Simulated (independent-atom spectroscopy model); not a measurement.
## X-ray reflectivity of PbS / AlAs / SiO₂ / GaAs / SrTiO₃

Model calculation of the specular X-ray reflectivity by Parratt recursion with Névot-Croce roughness and Henke factors; no beam divergence or background; θ is the grazing angle of incidence, not 2θ. Photon energy 6930.3 eV; layers from the top.

```tsv
layer	density (g/cm³)	thickness (nm)	roughness of its top (nm)
PbS	7.52	7.55	0.31
AlAs	3.39	10.9	0.37
SiO₂	1.94	15.7	0.12
GaAs	4.87	2.99	0.24
SrTiO₃	5.12	substrate	0.4
```

(θ (°), log₁₀ R): (0.080, -0.02), (0.110, -0.03), (0.140, -0.04), (0.170, -0.05), (0.200, -0.06), (0.230, -0.08), (0.260, -0.10), (0.290, -0.15), (0.320, -0.15), (0.350, -0.32), (0.380, -0.42), (0.410, -0.41), (0.440, -0.66), (0.470, -0.92), (0.500, -0.80), (0.530, -0.80), (0.560, -1.00), (0.590, -1.39), (0.620, -1.68), (0.650, -1.67), (0.680, -1.79), (0.710, -2.21), (0.740, -2.71), (0.770, -2.43), (0.800, -2.33), (0.830, -2.61), (0.860, -3.36), (0.890, -2.91), (0.920, -2.46), (0.950, -2.37), (0.980, -2.47), (1.010, -2.57), (1.040, -2.50), (1.070, -2.40), (1.100, -2.44), (1.130, -2.66), (1.160, -3.02), (1.190, -3.07), (1.220, -2.85), (1.250, -2.81)

The reflectivity stays below one half from 0.35° on. Away from its ends the grid shows 5 minima deeper than 0.02 in log₁₀ R, and log₁₀ R is -2.8 at 1.25°.
